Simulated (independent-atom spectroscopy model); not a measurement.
Calculated thin-foil intensities (RBEB ionisation, xraylib yields and rates) for an ideal detector. Only a fixed set of main lines is modelled (Kα, Kβ; from Sc Lℓ, Lη, Lα, Lβ1-4,6,15, Lγ1-3; from Gd Mα and Mβ, which are rough), and Siegbahn partners within 80 eV are merged at their weighted mean. Lines under 0.5 % are left out. Conditions: 60 keV beam, spectrum up to 10 keV.

Problem. Which composition gives this spectrum?

```tsv
energy (keV)	relative intensity
0.392	98.4
1.522	48.3
1.570	12.5
1.740	100.0
1.836	2.8
5.177	0.92
5.843	22.6
6.438	1.5
6.457	9.8
6.545	0.98
6.571	2.1
6.844	3.8
7.411	22.1
7.484	1.7
7.784	0.85
8.313	1.7
8.402	9.0
8.537	2.3
8.757	3.8
9.780	1.6
```

In this model the signal per atom, relative to the largest, is 0.291 for the peak at 0.392, 1.00 for the peak at 1.522, 0.517 for the peak at 1.740, 0.467 for the peak at 5.843.

A. Yb₂Eu₃Si₅N₈
B. Yb₂Eu₂Si₃N₉
C. YbEuSi₄N₇
D. Yb₂Eu₂Si₅N₇

Solution. C. Assignments: 0.392 N Kα1,2, 1.522 Yb Mα1,2, 1.570 Yb Mβ, 1.740 Si Kα1,2, 1.836 Si Kβ1,3, 5.177 Eu Lℓ, 5.843 Eu Lα1,2, 6.438 Eu Lβ4, 6.457 Eu Lβ1, 6.545 Yb Lℓ, 6.571 Eu Lβ3, 6.844 Eu Lβ2,15, 7.411 Yb Lα1,2, 7.484 Eu Lγ1, 7.784 Eu Lγ2,3, 8.313 Yb Lβ4, 8.402 Yb Lβ1, 8.537 Yb Lβ3, 8.757 Yb Lβ2,15, 9.780 Yb Lγ1. Intensity over signal per atom gives N 98.4/0.291 ≈ 340, Yb 48.3/1.00 ≈ 48, Si 100.0/0.517 ≈ 190, Eu 22.6/0.467 ≈ 48, in the ratio 7 : 1 : 4 : 1.
